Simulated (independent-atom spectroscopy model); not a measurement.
Calculated: angle-resolved photoelectron peak ratio of a uniform film on a substrate, with effective attenuation lengths from TPP-2M inelastic mean free paths (nominal band gaps) corrected for elastic scattering by the single-scattering albedo, Dirac-Hartree-Slater cross sections, magic-angle geometry in the dipole approximation. Angles are from the surface normal. Film Pt (21.03 g/cm³) on Si (2.33 g/cm³), photon energy 1253.6 eV, peaks Pt 4d5/2 (film) and Si 2s (substrate).

Attenuation lengths: 0.854 nm for the film peak in the film, 0.963 nm for the substrate peak in the film and 2.33 nm in the substrate.

Q: The model is R = R∞·[1 − exp(−d/(L_f cos θ))]/exp(−d/(L_s cos θ)), with L_f and L_s the lengths of the film and substrate peaks in the film, and R∞ = 5.131 the ratio of the two bulk signals. How thick is the film?

```tsv
emission angle (°)	film/substrate ratio
0	32.9
10	34.1
20	38.0
30	46.3
40	63.7
45	80.0
50	107
55	157
```

A: d = 1.9 nm. At normal emission 1 − exp(−d/L_f) = 0.892 and exp(−d/L_s) = 0.139, which gives R ≈ 32.9.
